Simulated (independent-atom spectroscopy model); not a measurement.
X-ray reflectivity of SiO₂ / ZrN / Ga₂O₃ / Rh / InP

Simulated: specular X-ray reflectivity by Parratt recursion with Névot-Croce roughness and Henke factors; no beam divergence or background; θ is the grazing angle of incidence, not 2θ. Photon energy 6930.3 eV; layers from the top.

| layer | density (g/cm³) | thickness (nm) | roughness of its top (nm) |
| --- | --- | --- | --- |
| SiO₂ | 2.13 | 5.14 | 0.57 |
| ZrN | 7.03 | 3.29 | 0.12 |
| Ga₂O₃ | 5.29 | 9.13 | 0.87 |
| Rh | 11.26 | 37.1 | 0.64 |
| InP | 4.81 | substrate | 0.91 |

```tsv
θ (°)	log₁₀ R
0.07	-0.01
0.09	-0.01
0.11	-0.01
0.13	-0.01
0.15	-0.01
0.17	-0.01
0.19	-0.02
0.21	-0.02
0.23	-0.02
0.25	-0.03
0.27	-0.03
0.29	-0.04
0.31	-0.05
0.33	-0.06
0.35	-0.08
0.37	-0.11
0.39	-0.15
0.41	-0.24
0.43	-0.41
0.45	-0.58
0.47	-0.49
0.49	-0.39
0.51	-0.39
0.53	-0.49
0.55	-0.65
0.57	-0.82
0.59	-1.07
0.61	-1.19
0.63	-1.30
0.65	-1.65
0.67	-1.99
0.69	-1.98
0.71	-2.19
0.73	-2.82
0.75	-3.10
0.77	-3.20
0.79	-2.85
0.81	-2.18
0.83	-1.92
0.85	-1.94
```

The reflectivity stays below one half from 0.43° on. Away from its ends the grid shows 2 minima deeper than 0.02 in log₁₀ R, and log₁₀ R is -1.9 at 0.85°.
